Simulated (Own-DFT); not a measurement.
# What random displacements cost in twinned zincblende GaAs, 48 atoms (As24Ga24)

Calculated results; nothing here was measured. They come from Own-DFT, an in-house plane-wave density functional program, since retired, whose code no person has reviewed. Each row is one single-point run on a periodic cell that was not relaxed, without spin or spin-orbit coupling.

Settings of every run: PBE; PseudoDojo norm-conserving scalar-relativistic files; cutoff 42 hartree; 4 x 4 x 2 k mesh centred on Gamma; Fermi-Dirac smearing of 0.1 eV.

Known limits: forces on such cells moved up to 12 meV/angstrom on a denser k mesh; stress not checked against mesh or cutoff.

Cell vectors in Å: (5.653, -5.653, 0.000); (0.000, 5.653, -5.653); (11.307, 11.307, 11.307). In each run every atom was moved at random and independently from its ideal site; u is the rms move along one axis. E is the free energy for each atom above the fitted value at u = 0, and F the rms of the force components.

```
run   u (Å)  E (meV/atom)  F (eV/Å)  largest force (eV/Å)  P (GPa)
  1  0.0301          14.0     0.397                  1.18     3.59
  2  0.0319          13.6     0.402                  1.31     3.59
  3  0.0610          61.7     0.858                  2.95     4.23
  4  0.0619          62.4     0.848                  2.72     4.27
  5  0.0633          57.6     0.776                  2.62     4.15
  6  0.0955             ?         ?                     ?        ?
  7  0.1060         162.3     1.403                  4.55     5.39
  8  0.1081         161.6     1.363                  4.37     5.26
```

## Worked fit

For small independent moves the energy grows as E = (3/2) K u², with K the mean stiffness felt by one atom. The runs with u up to 0.11 Å give K = 9.9 ± 0.5 eV/Å², with residuals divided by u² + 0.0006 Å², since the noise grows with the moves. The scatter is 3.4 meV/atom at u = 0.05 Å. The forces follow F = G u with G = 13.1 eV/Å²; no force at u = 0 is resolved. G exceeds K because the moves of its neighbours add to the force on an atom, and stiffness differs between atoms. The pressure follows P = 3.52 + 159 u² GPa: at fixed volume, shortened bonds push harder than stretched ones pull.

## Withheld run

Question: what energy and rms force should run 6 give?

The fit gives 136 ± 12 meV/atom and about 1.25 eV/Å. The calculation gave 150.3 meV/atom and 1.366 eV/Å.
